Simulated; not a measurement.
Relaxed-ion elastic tensor of B$_{2}$O$_{3}$ in space group P3_121 (No. 152; B on 6c, O on 6c, O on 3a) in GPa (Voigt order), LDA (plane waves, PAW); density 2.70 g/cm³, 8.55 Å³ per atom.

```
  185   46.8   11.0  -14.8    0.0    0.0
 46.8    185   11.0   14.8    0.0    0.0
 11.0   11.0   76.2    0.0    0.0    0.0
-14.8   14.8    0.0   57.1    0.0    0.0
  0.0    0.0    0.0    0.0   57.1  -14.8
  0.0    0.0    0.0    0.0  -14.8   68.9
```

Problem. Is the crystal mechanically stable?

Solution. Yes: the smallest eigenvalue of C is 47.1 GPa.

Problem. Work out the Voigt, Reuss and Hill averages.

Solution. K_V = 64.8, K_R = 51.2, K_H = 58.0; G_V = 61.7, G_R = 55.5, G_H = 58.6 GPa.

Problem. Give Young's modulus, Poisson's ratio, Pugh's ratio and the universal anisotropy index.

Solution. E = 9KG/(3K + G) = 132 GPa; ν = 0.12; K/G = 0.99 (brittle by the Pugh limit of 1.75); A_U = 5G_V/G_R + K_V/K_R − 6 = 0.83.

Problem. Estimate the sound speeds and the Debye temperature.

Solution. v_l = √((K + 4G/3)/ρ) = 7100 m/s, v_t = √(G/ρ) = 4660 m/s, mean 5100 m/s; Θ = (h/k)(3n/4πV)^(1/3) v_m = 743 K.

Problem. How much does each axis shrink under pressure?

Solution. Linear compressibilities β_i = Σ_j S_ij (j = 1 to 3): x 3.7, y 3.7, z 12 per TPa.

The first step of the workflow began from a Materials Project structure, measured or hypothetical; the Crystallography Open Database files this formula in space group No. 152, but the cells were not matched. Its standing as an ambient phase is unchecked. Symmetry was held in the LDA relaxation; phonons on a q-mesh show no instability.

Potentials: the later of the program's two PAW sets.
